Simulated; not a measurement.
## Several inputs for MoS2 with hydrogen replacing S

Cell: a supercell of MoS2 (space group P6_3/mmc) built from a structure deposited in the COD, with all atoms left at the host's positions.

```xyz
36
Lattice="9.5070 0.0000 0.0000 -3.1690 5.4889 0.0000 0.0000 0.0000 12.3240" Properties=species:S:1:pos:R:3 pbc="T T T"
Mo    0.0000    1.8296    3.0810
Mo   -1.5845    4.5741    3.0810
Mo    3.1690    1.8296    3.0810
Mo    1.5845    4.5741    3.0810
Mo    6.3380    1.8296    3.0810
Mo    4.7535    4.5741    3.0810
Mo    1.5845    0.9148    9.2430
Mo    0.0000    3.6592    9.2430
Mo    4.7535    0.9148    9.2430
Mo    3.1690    3.6592    9.2430
Mo    7.9225    0.9148    9.2430
Mo    6.3380    3.6592    9.2430
H     0.0000    1.8296    7.6779
S    -1.5845    4.5741    7.6779
S     3.1690    1.8296    7.6779
S     1.5845    4.5741    7.6779
S     6.3380    1.8296    7.6779
S     4.7535    4.5741    7.6779
S     1.5845    0.9148    1.5159
S     0.0000    3.6592    1.5159
S     4.7535    0.9148    1.5159
S     3.1690    3.6592    1.5159
S     7.9225    0.9148    1.5159
S     6.3380    3.6592    1.5159
S     0.0000    1.8296   10.8081
S    -1.5845    4.5741   10.8081
S     3.1690    1.8296   10.8081
S     1.5845    4.5741   10.8081
S     6.3380    1.8296   10.8081
S     4.7535    4.5741   10.8081
S     1.5845    0.9148    4.6461
S     0.0000    3.6592    4.6461
S     4.7535    0.9148    4.6461
S     3.1690    3.6592    4.6461
S     7.9225    0.9148    4.6461
S     6.3380    3.6592    4.6461
```

Atoms are numbered from 1 in the order listed; like atoms form one site, named after its first atom.

Reference run. Method: Kohn–Sham DFT, PBE, plane waves and PAW, scalar-relativistic, 420 eV cutoff, Γ-centred 3×4×2 k-points, Fermi–Dirac smearing 0.01 eV, cell charge +1.

It gives V_zz (10²¹ V/m²) Mo8 -11.51 (η 0.75), S26 -6.72 (η 0.49), among others. Each of these runs changes the input as listed (caps on SCF iterations aside):

A. basis.ecutwfc: not typed → 33.1 Ry
B. scf.lower_state_search: not typed → light; scf.occupations.width: 0.01 → not typed; scf.occupations.method: fermi_dirac → tetrahedron_uncorrected

Question: Which of these changes matter for the gradients?

Answer: 

| run | Mo8 V_zz (η) | S26 V_zz (η) | largest change of a gradient tensor, all atoms | note |
| --- | --- | --- | --- | --- |
| A | -11.51 (0.75) | -6.72 (0.49) | 0.00 | converged |
| B | -11.26 (0.73) | -6.79 (0.46) | 0.92 | converged |

Run B moves them most, on Mo11 (V_zz from -11.35 to -11.89).

In run B the shift comes from scf.occupations: the other keys steer the path to self-consistency or leave the density as it is.

On the reference run: The run isn't spin-polarised, and a state with spin may lie lower. The defect repeats with the cell of 36 atoms, so it feels its images: sites between two images don't show the values beside a lone defect, and zeros or small values of η there can come from the images' arrangement. Mo and S carry a gradient in the pure host already, so the values there aren't the defect's effect alone. The shape of the repeated cell lowers the symmetry of the defect's site from 3m to 1, so η and the spread among like neighbours partly reflect the cell. A uniform background compensates the cell's charge. The defect cell has no gap above 0.1 eV on its mesh, so the values can hang on the smearing and the k-mesh. Without spin–orbit coupling (the program notes it for Mo) the gradients can shift by some per cent, and by up to a factor of two as the program warns. The neighbours have not yet relaxed around the defect (largest force 1.7 eV/Å), and relaxing can change the values around it severalfold.

Run times: 3 timed runs behind this (inputs of 36 atoms) took 96 s to 2.1 min of wall time each, on 4 threads of Arm Neoverse V1. Launch command: `dft run input.yaml --threads 4 --pin off --max-ram 8192MiB --backend cpu --events-out ev --progress --plain --runs-dir out`. The machines were shared with other jobs. The program was a development build.
